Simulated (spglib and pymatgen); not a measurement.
Simulated powder pattern, Co Kα, λ = 1.79026 Å (kinematic, ideal powder, no thermal factors, no anomalous dispersion; the 14 strongest lines at most, above 1 %, up to 2θ = 90°):

```tsv
2θ (°)	I/Imax (%)
31.90	100
35.59	33
36.16	67
39.58	22
43.22	14
48.16	14
57.19	19
58.88	18
59.95	9.6
60.04	19
64.41	17
66.69	12
66.91	15
72.11	9.3
```

### Question
Which structure gives this pattern?
A) MgO, Fm-3m (No. 225), a = b = c = 4.1940 Å, α = β = γ = 90.00°
B) SbO2, C2/c (No. 15), a = 12.0917 Å, b = 4.8609 Å, c = 5.3976 Å, α = γ = 90.00°, β = 104.34°
C) Mg3Sb2, P-3m1 (No. 164), a = b = 4.5725 Å, c = 7.2447 Å, α = β = 90.00°, γ = 120.00°
D) Cs3Sb, Fm-3m (No. 225), a = b = c = 9.2456 Å, α = β = γ = 90.00°

### Answer
B, SbO2, C2/c (No. 15), a = 12.0917 Å, b = 4.8609 Å, c = 5.3976 Å, α = γ = 90.00°, β = 104.34°

Other candidates: Cs3Sb, DFT-relaxed, Materials Project mp-10378; MgO, DFT-relaxed, Materials Project mp-1265; Mg3Sb2, DFT-relaxed, Materials Project mp-2646.

Structure: Materials Project mp-1819, relaxed with DFT. Worked out with spglib and pymatgen to 0.01 Å.
